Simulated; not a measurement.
CoNiN$_{2}$ (R-3m), relaxed with PBE (plane waves, PAW): a = b = 2.738 Å, c = 17.229 Å, α = β = 90.00°, γ = 120.00°.

| Quantity | Value |
|---|---|
| ΔH_f (eV/atom) | 0.47 |
| spin order, net moment (μB/atom) | ferromagnetic; net 0.06 |

Question: The same phase is relaxed and computed with r²SCAN in the same code. What are the cell and these values now?

Answer: a = b = 2.710 Å, c = 17.126 Å, α = β = 90.00°, γ = 120.00°.

- ΔH_f (eV/atom): 0.43
- spin order, net moment (μB/atom): ferromagnetic; net 0.21

Spin orders computed, not proven ground states: CoNiN2, R-3m (Co on 3b, Ni on 3a, N on 6c) with PBE ferromagnetic; CoNiN2, R-3m (Co on 3b, Ni on 3a, N on 6c) with r²SCAN ferromagnetic. Typed or built starts, not in the databases checked: CoNiN2, R-3m (Co on 3b, Ni on 3a, N on 6c). All cells were relaxed under the symmetry of their starts (and spin orders); stability against distortions was not tested throughout.

Potentials: the later of the program's two PAW sets.

The program is a plane-wave DFT code.

Formation energies count from the lowest solids of the elements computed at the same level, not from gases.
